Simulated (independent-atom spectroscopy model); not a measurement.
**Ba₃CdSi₂O₈: electron backscattering and penetration**

Material: Ba₃CdSi₂O₈, density 5.386 g/cm³ (from a DFT-relaxed cell). Monte Carlo simulation with 6000 electron tracks, free-atom Dirac elastic cross sections and the Joy-Luo stopping power; no straggling, secondaries or channelling.

Beam tilt 45° from the normal.

```
beam (keV)  backscatter coefficient  mean exit energy / beam energy  depth holding 99 % of tracks (nm)  median deposition depth (nm)  radius holding 90 % of exits (nm)
        15                     0.44                            0.75                               1000                           290                                620
        20                     0.45                            0.76                               1600                           450                               1000
        30                     0.46                            0.76                               3200                           890                               1900
```

Run: 1.9 s of CPU time on 1 thread of Intel(R) Xeon(R) Processor @ 2.60GHz (shared host), peak memory 0.87 GiB.
